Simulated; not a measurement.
K$_{2}$GeF$_{6}$:
```xyz
9
Lattice="5.6103 0.0000 0.0000 -2.8051 4.8586 0.0000 0.0000 0.0000 4.6137" Properties=species:S:1:pos:R:3 pbc="T T T"
K      0.0000     3.2391     3.2338
K      2.8051     1.6195     1.3798
Ge     0.0000     0.0000     0.0000
F      4.3154     0.7476     3.6010
F     -1.5103     4.1111     1.0127
F      2.8051     3.3635     3.6010
F      0.0000     1.4952     1.0127
F      1.2948     0.7476     3.6010
F      1.5103     4.1111     1.0127
```

Relaxed with r²SCAN. Special points in fractions of this cell's reciprocal vectors: Γ (0.000, 0.000, 0.000); M (0.500, 0.000, 0.000); K (0.333, 0.333, 0.000); A (0.000, 0.000, 0.500); L (0.500, 0.000, 0.500); H (0.333, 0.333, 0.500).

Task: List the band energies nearest the valence-band maximum at these points for DFT-r²SCAN with PAW potentials.

Result: In eV from the valence-band maximum; about four levels below and three above (degenerate sets whole), none deeper than 8.9 eV; points with the same levels are listed once.

```
k                          below                   above
-  -----------------------------  ----------------------
Γ        -0.31 -0.04 -0.04 -0.02        7.27 11.54 11.54
M        -0.29 -0.25 -0.23 -0.04        8.53 10.73 12.12
K        -0.29 -0.23 -0.17 -0.17        8.70 11.33 11.33
A  -0.47 -0.47 -0.16 -0.02 -0.02  8.35 10.90 11.36 11.36
L        -0.39 -0.37 -0.24 -0.04        8.86 11.94 12.06
H  -0.48 -0.48 -0.41 -0.14 -0.14        8.93 12.16 12.16
```

Space group P-3m1. The workflow started from a Materials Project entry (that database holds measured and hypothetical structures alike); the Crystallography Open Database files this formula in space group No. 164, but the cells were not matched. Whether it is the stable phase at ambient conditions was not checked. The r²SCAN relaxation kept the symmetry of its start; its stability against distortions is not shown here. Scalar-relativistic: spin–orbit coupling is off unless named, which matters more the heavier the elements.

Potentials: the later of the program's two PAW sets.
